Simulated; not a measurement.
K$_{2}$PtCl$_{6}$:
```xyz
9
Lattice="0.0000 4.9688 4.9688 4.9688 0.0000 4.9688 4.9688 4.9688 0.0000" Properties=species:S:1:pos:R:3 pbc="T T T"
K      2.4844     2.4844     2.4844
K      7.4532     7.4532     7.4532
Pt     0.0000     0.0000     0.0000
Cl     2.3183     4.9688     4.9688
Cl     7.6193     4.9688     4.9688
Cl     4.9688     2.3183     4.9688
Cl     4.9688     7.6193     4.9688
Cl     4.9688     4.9688     2.3183
Cl     4.9688     4.9688     7.6193
```

Relaxed with HSE06. Special points in fractions of this cell's reciprocal vectors: Γ (0.000, 0.000, 0.000); X (0.500, 0.000, 0.500); U (0.625, 0.250, 0.625); K (0.375, 0.375, 0.750); L (0.500, 0.500, 0.500); W (0.500, 0.250, 0.750).

### Question
List the band energies nearest the valence-band maximum at these points for DFT-HSE06 with PAW potentials.

### Answer
In eV from the valence-band maximum; about four levels below and three above (degenerate sets whole), none deeper than 8.9 eV; points with the same levels are listed once.

```csv
k,below,above
Γ,-0.44 -0.44 -0.44 -0.06 -0.06 -0.06,4.33 4.33 6.88
X,-0.63 -0.63 -0.07 0.00 0.00,3.33 4.32 8.94
U,-0.42 -0.21 -0.05 -0.05,3.55 4.17 9.13
L,-0.44 -0.31 -0.28 -0.28,4.02 4.02 8.45
W,-0.37 -0.37 -0.19 -0.19 0.00,3.60 4.11 9.38 9.38
```

Space group Fm-3m. The cell is a constructed one: a structure type filled with these elements; the Crystallography Open Database files this formula in space group No. 225, but the cells were not matched. Its standing as an ambient phase is unchecked. Symmetry was held in the HSE06 relaxation; whether a distortion lowers the energy is not shown. The run is not spin-polarised. The hybrid was solved on a coarse mesh, the path and, where they were found, the r²SCAN edge points; its band edges are the extreme levels among these. Spin–orbit coupling is left out wherever it is not named.

Potentials: the later of the program's two PAW sets.
